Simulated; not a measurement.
BaHfO₃ (cubic perovskite)

```
CELL_PARAMETERS angstrom
      4.20624     0.00000     0.00000
      0.00000     4.20624     0.00000
      0.00000     0.00000     4.20624
ATOMIC_POSITIONS crystal
  Ba 0.50000 0.50000 0.50000
  Hf 0.00000 0.00000 0.00000
  O  0.00000 0.50000 0.00000
  O  0.50000 0.00000 0.00000
  O  0.00000 0.00000 0.50000
```

The slice is a {100} plane (indices of the conventional cell) through the point (0.000, 0.500, 0.000) (fractional), spanned by u = [100] and v = [010] in vectors of this cell: u (4.21 Å) and v (4.21 Å, at 90° to u). It covers one period; positions are fractions (u, v).

Calculation: PBE (plane waves to 420 eV, PAW, scalar-relativistic). k mesh 8×8×8. Near the nuclei the fields are pseudised (PAW); where an atom keeps semicore shells as valence, they peak there. BaHfO3 is run without spin polarisation. BaHfO3 was relaxed with its symmetry unable to fall. Spin-orbit coupling is left out, though Hf is heavy. The relaxation of BaHfO3 began in P4mm and ended in this group.

### Question
Around which element is the density of the lowest conduction band (whole band as if filled, smooth part) largest on this plane?

### Answer
Hf. Mean over a disc round each atom, of radius 0.45 times the shortest bond: Hf 0.076, O 0.019 e/Å³.

### Question
Around which element is the density of the highest valence band (whole band, smooth part) largest on this plane?

### Answer
O. Mean over a disc round each atom, of radius 0.45 times the shortest bond: O 0.101, Hf 0.005 e/Å³.

### Question
What is the valence density on the shortest Hf–O line in this plane (2.10 Å), at its minimum between the atoms?

### Answer
0.68 e/Å³.

### Question
Predict the map of the density of the highest valence band (whole band, smooth part) on the slice.

### Answer
| v \ u | 0.00 | 0.12 | 0.25 | 0.38 | 0.50 | 0.62 | 0.75 | 0.88 |
|---|---|---|---|---|---|---|---|---|
| 0.92 | 0.118 | 0.139 | 0.019 | 0.002 | 0.001 | 0.002 | 0.019 | 0.139 |
| 0.83 | 0.060 | 0.039 | 0.007 | 0.002 | 0.005 | 0.002 | 0.007 | 0.039 |
| 0.75 | 0.011 | 0.009 | 0.003 | 0.012 | 0.026 | 0.012 | 0.003 | 0.009 |
| 0.67 | 0.004 | 0.002 | 0.006 | 0.047 | 0.126 | 0.047 | 0.006 | 0.002 |
| 0.58 | 0.009 | 0.006 | 0.011 | 0.106 | 0.259 | 0.106 | 0.011 | 0.006 |
| 0.50 | 0.000 | 0.009 | 0.011 | 0.106 | 0.002 | 0.106 | 0.011 | 0.009 |
| 0.42 | 0.009 | 0.006 | 0.011 | 0.106 | 0.259 | 0.106 | 0.011 | 0.006 |
| 0.33 | 0.004 | 0.002 | 0.006 | 0.047 | 0.126 | 0.047 | 0.006 | 0.002 |
| 0.25 | 0.011 | 0.009 | 0.003 | 0.012 | 0.026 | 0.012 | 0.003 | 0.009 |
| 0.17 | 0.060 | 0.039 | 0.007 | 0.002 | 0.005 | 0.002 | 0.007 | 0.039 |
| 0.08 | 0.118 | 0.139 | 0.019 | 0.002 | 0.001 | 0.002 | 0.019 | 0.139 |
| 0.00 | 0.002 | 0.230 | 0.026 | 0.002 | 0.000 | 0.002 | 0.026 | 0.230 |

Values: density of the highest valence band (whole band, smooth part) in e/Å³.
